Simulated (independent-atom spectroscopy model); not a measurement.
Ion backscattering of Ag₉Te₄Br₃

Material: Ag₉Te₄Br₃, density 6.539 g/cm³ (from a DFT-relaxed cell). Simulated ion backscattering from a thin film (Rutherford cross sections with L'Ecuyer screening, mean atomic weights, no energy loss or resonances); ideal resolution, and atoms about as light as the ion give no peak.

Conditions: 2 MeV ⁷Li ions, scattering angle 170°.

```tsv
energy (keV)	assignment	relative intensity	kinematic factor	cross section (b/sr)
1410	Br	18.4	0.7051	3.54
1544	Ag	100.0	0.7722	6.40
1607	Te	54.4	0.8037	7.84
```
